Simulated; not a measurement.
**Bi2Te2Pb2S3: do the settings matter for the field gradients?**

Cell: a COD entry (perhaps calculated rather than measured), its atoms then relaxed with PBE in this cell.

```
CELL_PARAMETERS angstrom
4.26052 0.00000 0.00000
-2.13026 3.68972 0.00000
0.00000 0.00000 33.81797
ATOMIC_POSITIONS crystal
Bi 0.33333 0.66667 0.20293
Bi 0.66667 0.33333 0.79707
Bi 0.33333 0.66667 0.39807
Bi 0.66667 0.33333 0.60193
Te 0.33333 0.66667 0.74408
Te 0.66667 0.33333 0.25592
Te 0.00000 0.00000 0.34507
Te 0.00000 0.00000 0.65493
Pb 0.33333 0.66667 0.89896
Pb 0.66667 0.33333 0.10104
Pb 0.00000 0.00000 0.00000
Pb 0.00000 0.00000 0.50000
S 0.00000 0.00000 0.84882
S 0.00000 0.00000 0.15118
S 0.33333 0.66667 0.05044
S 0.66667 0.33333 0.94956
S 0.33333 0.66667 0.55024
S 0.66667 0.33333 0.44976
```

Sites (sets of like atoms) are named by element and the number of their first atom in this list.

Reference run. Method: Kohn–Sham DFT, PBE, plane waves and PAW, scalar-relativistic, 420 eV cutoff, Γ-centred 8×8×1 k-points, Fermi–Dirac smearing 0.02 eV.

(1) The input is changed as follows: `total_charge`: not typed → 1; `scf.occupations.method`: fermi_dirac → cold; `scf.occupations.width`: 0.02 → 0.01. What happens to V_zz (10²¹ V/m²) and η?

Answers

(1) 

```tsv
site	atom	V_zz reference	η reference	V_zz changed	η changed
Bi1	1	-0.73	0.00	2.66	0.00
Bi3	3	-0.78	0.00	2.84	0.00
Te5	5	0.95	0.00	8.60	0.00
Te7	7	1.06	0.00	9.08	0.00
Pb9	9	0.70	0.00	1.11	0.00
Pb11	11	0.62	0.00	0.83	0.00
Pb12	12	0.85	0.00	1.32	0.00
S13	13	0.093	0.00	0.24	0.00
S17	17	0.091	0.00	0.33	0.00
S15	15	-0.34	0.00	-0.16	0.00
```

The largest change of V_zz is on Te7, from 1.06 to 9.08. V_zz changes sign on Bi3 (same axis), Bi1 (same axis). The changed cell holds a charge of +1 on a uniform background, so it isn't the neutral crystal. It has an odd number of electrons and no spin polarisation, so the extra carrier is shared by both spins and spread out, where a real one carries spin and can localise. The gap no longer holds the Fermi energy in the changed run, so its gradients also hang on the k-mesh and the smearing.

On the reference run: Spin–orbit coupling is left out, which by the program's warning shifts gradients at and beside heavy atoms such as Bi and Pb by some per cent, and by up to a factor of two. With a gap of 0.4 eV on this mesh, small gradients can still move by 0.1 × 10²¹ V/m² or more as the k-mesh gets denser.

Of two timed runs behind this (inputs of 18 atoms), the shorter took 23 s of wall time and the longer 44 s, on 4 threads of Arm Neoverse V1. Launch command: `dft run input.yaml --threads 4 --pin off --max-ram 8192MiB --backend cpu --events-out ev --progress --plain --runs-dir out`. The hosts were shared with other jobs. The program was a development build.
